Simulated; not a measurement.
Phonons of HfO$_{2}$ (rutile) at Γ, X = (0.5, 0.0, 0.0), M = (0.5, 0.5, 0.0), Z = (0.0, 0.0, 0.5).

HfO$_{2}$ (rutile)

```
HfO2
1.0
    4.78891     0.00000     0.00000
    0.00000     4.78891     0.00000
    0.00000     0.00000     3.18580
Hf O
2 4
Cartesian
  0.00000   0.00000   0.00000
  2.39446   2.39446   1.59290
  0.93435   3.85456   1.59290
  3.85456   0.93435   1.59290
  3.32881   3.32881   0.00000
  1.46010   1.46010   0.00000
```

These are LDA (plane waves to 420 eV, PAW, scalar-relativistic) values and carry that method's errors. Harmonic phonons by density-functional perturbation theory on a 6×6×8 k mesh, in cm⁻¹; i marks imaginary ones, q is in fractions of the reciprocal vectors of the cell shown, and the three acoustic modes at Γ are left out. The non-analytic (LO-TO) term is not included, so polar modes at Γ have their transverse values. HfO2 is run without spin polarisation. HfO2 was relaxed with its symmetry unable to fall. Spin-orbit coupling is left out, though Hf is heavy. This structure of HfO2 comes from the Materials Project and wasn't matched to a measured cell, so whether it has been observed is unchecked; the measured ambient cells at hand have space group No. 14 or 225.

```
q                                                                                         wavenumbers (cm⁻¹)
-------------------  ---------------------------------------------------------------------------------------
Γ                                   94, 115, 203 (×2), 221 (×2), 285, 384, 423, 470 (×2), 496 (×2), 646, 807
X = (0.5, 0.0, 0.0)  79 (×2), 136 (×2), 164 (×2), 214 (×2), 350 (×2), 366 (×2), 496 (×2), 568 (×2), 774 (×2)
M = (0.5, 0.5, 0.0)   49 (×2), 77 (×2), 186 (×2), 269 (×2), 312 (×2), 363 (×2), 474 (×2), 499 (×2), 782 (×2)
Z = (0.0, 0.0, 0.5)  82 (×2), 146 (×2), 253 (×2), 261 (×2), 276 (×2), 418 (×2), 522 (×2), 577 (×2), 698 (×2)
```

The structure shows no imaginary mode at these points (lowest 49 cm⁻¹ at M = (0.5, 0.5, 0.0)); other wave vectors were not tested.

Highest mode: 807 cm⁻¹ at Γ.
